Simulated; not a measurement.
According to r²SCAN in a plane-wave PAW code, HfGeSe in the tetragonal phase (P4/nmm; Hf on 2c, Ge on 2a, Se on 2c) relaxes to a = 3.704 Å, c = 8.238 Å. Against the elements it lies at -1.05 eV/atom, with no fitted shifts.

Electronic character: metallic (no gap).

The first step of the workflow began from a Materials Project structure, measured or hypothetical; the Crystallography Open Database files this formula in space group No. 129, but the cells were not matched. Whether it is the stable phase at ambient conditions was not checked. The cell keeps a stress of up to 0.3 GPa. The cell was relaxed with r²SCAN under the symmetry of its start; whether a distortion lowers the energy is not shown. The run is not spin-polarised. A small band overlap can be real or an error of a semilocal functional. The references are the lowest solids computed at this level, not always the standard phases. Spin–orbit coupling is left out wherever it is not named.

Potentials: the later of the program's two PAW sets.
